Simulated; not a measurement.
NbB (CsCl type), relaxed with r²SCAN (plane waves, PAW): a = 2.876 Å, b = 2.876 Å, c = 2.876 Å, α = 90.00°, β = 90.00°, γ = 90.00°.

- ΔH_f (eV/atom): 0.19
- B₀ by P(V) fit (GPa): 224

Task: The same phase is relaxed and computed with PBEsol in the same code. What are the cell and these values now?

Result: a = b = c = 2.8545 Å, α = β = γ = 90.00°.

* **ΔH_f (eV/atom)**: 0.14
* **B₀ by P(V) fit (GPa)**: 234

Constructed cells (a structure type filled with these elements, in neither database checked): NbB, CsCl type. Unstable at this level: NbB, CsCl type with r²SCAN; NbB, CsCl type with PBEsol. All cells were relaxed under the symmetry of their starts (and spin orders); stability against distortions was not tested throughout. Named crystals with no word on spin ran without spin polarisation. Spin–orbit coupling is left out wherever it is not named.

Potentials: the earlier of the program's two PAW sets. The files were generated under PBE; for other functionals the program regenerates the frozen cores, and for LDA and PBEsol the local potential too.

The program is a plane-wave DFT code.

Formation energies count from the lowest solids of the elements computed at the same level, not from gases.
